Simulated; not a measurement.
AlNi in space group Fd-3m (No. 227; Ni on 8b, Al on 8a), plane-wave PAW PBEsol, all energies at zero smearing, with the estimated change up to a 700 eV cutoff added, with one set of potentials and settings (totals compare only within such a set). Cell of 4 atoms (2 Ni, 2 Al): -12660.423 eV.

```csv
element,reference phase,E (eV/atom)
Ni,"Fm-3m, 1 atoms in the cell, spin-polarised",-5804.9838
Al,"Fm-3m, 1 atoms in the cell",-524.5512
```

Formation energy per atom, worked out: (-12660.423 − 2×(-5804.9838) − 2×(-524.5512))/4 = -0.338 eV/atom (-33 kJ per mol of atoms), at 0 K, without zero-point energy or fitted corrections.

The start of the workflow was typed in or built on a structure type; neither database checked (COD, Materials Project) lists it. It is not the phase usual at ambient conditions (space group No. 221). Symmetry was held in the PBEsol relaxation. At this level the phase is mechanically unstable. The workflow began spin-polarised and lost its moments. The references are the lowest solids computed at this level, not always the standard phases.

Potentials: the earlier of the program's two PAW sets. The files were generated under PBE; for other functionals the program regenerates the frozen cores, and for LDA and PBEsol the local potential too.
